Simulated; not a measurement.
**RbBC4N4: 85Rb NMR of the central transition**

Cell: a measured structure from the Crystallography Open Database (COD) (listed for 566 K), its atoms then relaxed with PBE in this cell.

```cif
data_RbBC4N4
_symmetry_space_group_name_H-M 'I4_1/a:1'
_symmetry_Int_Tables_number 88
_cell_length_a 7.1354
_cell_length_b 7.1354
_cell_length_c 14.8197
_cell_angle_alpha 90.000
_cell_angle_beta 90.000
_cell_angle_gamma 90.000
loop_
_atom_site_label
_atom_site_type_symbol
_atom_site_symmetry_multiplicity
_atom_site_Wyckoff_symbol
_atom_site_fract_x
_atom_site_fract_y
_atom_site_fract_z
Rb Rb 4 a 0.0000 0.5000 0.2500
B B 4 b 0.5000 0.0000 0.2500
C C 16 f 0.6501 0.1049 0.1894
N N 16 f 0.7618 0.1837 0.1468
```

One atom of each set is listed; the run and its k-mesh use a cell of 20 atoms with edges of 8.96, 8.96, 8.96 Å.

All values are calculated (DFT, PBE, plane waves and PAW, scalar-relativistic, 420 eV cutoff, Γ-centred 6×6×6 k-points, Fermi–Dirac smearing 0.05 eV), not measured.

85Rb has I = 5/2 and Q = 276.0 mb (Pyykkö 2018); at 14.1 T its Larmor frequency is ν₀ = 58.2 MHz. Only the quadrupole interaction is simulated: positions count from each site's isotropic chemical shift, and J coupling is left out, as are shift anisotropy and dipolar coupling, which fast spinning averages.

Simulated pattern of one Rb site (fast magic-angle spinning, Gaussian broadening 2 kHz):

(offset (kHz), height): (-40.81, 0), (-39.85, 1), (-38.89, 3), (-37.93, 5), (-36.97, 5), (-36.01, 5), (-35.05, 6), (-34.10, 6), (-33.14, 6), (-32.18, 6), (-31.22, 6), (-30.26, 6), (-29.30, 6), (-28.35, 7), (-27.39, 7), (-26.43, 10), (-25.47, 28), (-24.51, 65), (-23.55, 77), (-22.59, 63), (-21.64, 51), (-20.68, 46), (-19.72, 43), (-18.76, 41), (-17.80, 40), (-16.84, 39), (-15.89, 39), (-14.93, 39), (-13.97, 40), (-13.01, 41), (-12.05, 42), (-11.09, 45), (-10.13, 48), (-9.18, 54), (-8.22, 63), (-7.26, 82), (-6.30, 100), (-5.34, 71), (-4.38, 21), (-3.43, 2)

**Question.** Which |C_Q| and η does the pattern imply?

**Answer.** The pattern spans 33.5 kHz before broadening and its centre of gravity is at -15.7 kHz, which fixes P_Q; the places of the horns and steps fix η. That gives P_Q = 12.3 MHz, |C_Q| = 12.3 MHz and η = 0.00. The sign of C_Q can't be read from the pattern.

An axis of threefold or higher order runs through Rb, so V_zz lies along it and η is zero.

Without spin–orbit coupling (the program notes it for Rb) the gradients can shift by some per cent, and by up to a factor of two, as the program warns. The database entry as given showed forces above 3 eV/Å or a pressure above 30 GPa, though relaxing it moves no atom far.

The relaxation (4 steps) took 3.9 min of wall time (7.5 min of CPU time) and 1.2 GiB at its peak, on 2 threads of Intel Xeon Processor @ 2.50GHz (Skylake/Cascade Lake) (x86_64; 62 cores open to the job, memory cap 5.0 GiB, no GPU), a shared host with a load of 0.7 a core.
